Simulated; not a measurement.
ZrO2 (P2_1/c), relaxed with PBE (plane waves, PAW): a = 5.189 Å, b = 5.242 Å, c = 5.379 Å, α = γ = 90.00°, β = 99.67°.

```
Property        Value
--------------  -----
gap (eV)         3.66
ΔH_f (eV/atom)  -3.40
```

Task: The same phase is relaxed and computed with PBEsol in the same code. What are the cell and these values now?

Result: a = 5.1276 Å, b = 5.2116 Å, c = 5.2956 Å, α = γ = 90.00°, β = 99.60°.

* **gap (eV)**: 3.60
* **ΔH_f (eV/atom)**: -3.47

All cells were relaxed under the symmetry of their starts (and spin orders); stability against distortions was not tested throughout. Named crystals with no word on spin ran without spin polarisation. Scalar-relativistic: spin–orbit coupling is off unless named, which matters more the heavier the elements.

Potentials: the earlier of the program's two PAW sets. The files were generated under PBE; for other functionals the program regenerates the frozen cores, and for LDA and PBEsol the local potential too.

The program is a plane-wave DFT code.

Formation energies count from the lowest solids of the elements computed at the same level, not from gases.
